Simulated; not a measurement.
H$_{4}$IN:
Space group Imm2 (No. 44); a = 5.2445 Å, b = 7.2166 Å, c = 4.9917 Å, α = 90.00°, β = 90.00°, γ = 90.00°

```json
[
 {"atom": "H", "site": "4c", "symmetry": ".m.", "x": "0.1598", "y": "0.0000", "z": "0.8704"},
 {"atom": "H", "site": "4d", "symmetry": "m..", "x": "0.0000", "y": "0.1170", "z": "0.1067"},
 {"atom": "I", "site": "2b", "symmetry": "mm2", "x": "0.0000", "y": "0.5000", "z": "0.0053"},
 {"atom": "N", "site": "2a", "symmetry": "mm2", "x": "0.0000", "y": "0.0000", "z": "0.9915"}
]
```
(The calculation used a cell of 6 atoms; values per cell refer to that cell.)

Relaxed at zero pressure with plane-wave PAW r²SCAN+D4.

Q: The volume is raised by 3 % and shape and atoms relax at that volume. What pressure results, and how do the axes share the change?

A: -0.3 GPa; a 1.0 %, b 0.8 %, c 1.2 %; the energy rises by 0 meV/atom.

Q: The gap sampled on the k-mesh is 4.36 eV before. And after?

A: 4.31 eV.

Q: Give the new structure.

A: 
Space group Imm2 (No. 44); a = 5.2945 Å, b = 7.2743 Å, c = 5.0526 Å, α = β = γ = 90.00°

```csv
atom,site,symmetry,x,y,z
H,4c,.m.,0.1583,0.0000,0.8707
H,4d,m..,0.0000,0.1162,0.1041
I,2b,mm2,0.0000,0.5000,0.0111
N,2a,mm2,0.0000,0.0000,0.9903
```

The phase is kept; no other phase was compared at this pressure.

The workflow started from a Materials Project entry (that database holds measured and hypothetical structures alike); the Crystallography Open Database copy checked does not list it. Its standing as an ambient phase is unchecked. The cell was relaxed with r²SCAN+D4 under the symmetry of its start. At this level the phase is dynamically unstable (imaginary phonons). Scalar-relativistic: spin–orbit coupling is off unless named, which matters more the heavier the elements.

Potentials: the later of the program's two PAW sets.
